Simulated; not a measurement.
MgO (rock salt, space group No. 225) at seven volumes, PBEsol (plane waves, PAW), scaled uniformly. One row is withheld.

| V (Å³/atom) | P (GPa) | gap on the k-mesh (eV) |
|---|---|---|
| 8.514 | ? | ? |
| 8.795 | 11.04 | 5.24 |
| 9.076 | 5.08 | 4.92 |
| 9.356 | -0.03 | 4.62 |
| 9.637 | -4.40 | 4.34 |
| 9.918 | -8.15 | 4.08 |
| 10.198 | -11.38 | 3.84 |

Question: Fit the shown pressures and predict the withheld one.

Answer: P = (3/2)B₀(x^(7/2) − x^(5/2))[1 + (3/4)(B′ − 4)(x − 1)] with x = (V₀/V)^(2/3). Least squares on the six rows gives V₀ = 9.355 Å³/atom, B₀ = 157 GPa, B′ = 4.13. At V = 8.514, x = 1.0648 and P = 17.97 GPa. The run itself gave 18.00 GPa.

Question: Do the same for the gap.

Answer: A parabola in y = ln(V/V₀) gives E_g = 4.62 + (-9.6)y + (7)y² eV; at y = -0.0942 that is 5.59 eV. The run gave 5.58 eV.

Space group Fm-3m (rock salt). The cell was relaxed with PBEsol under the symmetry of its start; phonons on a q-mesh show no instability. The volume moved by -15 % from the start of the relaxation.

Potentials: the later of the program's two PAW sets.
